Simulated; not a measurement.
NiO (nearly rock salt, space group No. 166) under volume change, PBE (plane waves, PAW), shape and atoms relaxed at each volume.

```tsv
V (Å³/atom)	E − E(relaxed) (meV/atom)	P (GPa)
8.381	53.5	22.57
8.657	22.4	13.76
8.934	5.3	6.31
9.210	0.0	0.00
9.486	___	___
9.762	18.0	-9.87
10.039	___	___
```

**Question.** Complete the blanks.

**Answer.** 
- 9.486, E − E(relaxed) (meV/atom): 4.7
- 9.486, P (GPa): -5.35
- 10.039, E − E(relaxed) (meV/atom): 38.4
- 10.039, P (GPa): -13.70

**Question.** What does a third-order Birch–Murnaghan fit give for V₀, B₀ and B′?

**Answer.** V₀ = 9.21 Å³/atom, B₀ = 193 GPa, B′ = 4.5.

Space group R-3m (nearly rock salt). The cell lies within 0.08 Å of space group Fm-3m (rock salt), so the lower symmetry may be a remainder of the relaxation or due to the spin order. Symmetry was held in the PBE relaxation, as lowered by the spin order. Spin order of the final state: antiferromagnetic, chosen from 4 collinear starts compared on coarse meshes (ties went to the first, and starts can fall back to one state), not a proven ground state. Textbook magnetic order: antiferromagnetic. No Hubbard U is applied.

Potentials: the later of the program's two PAW sets.
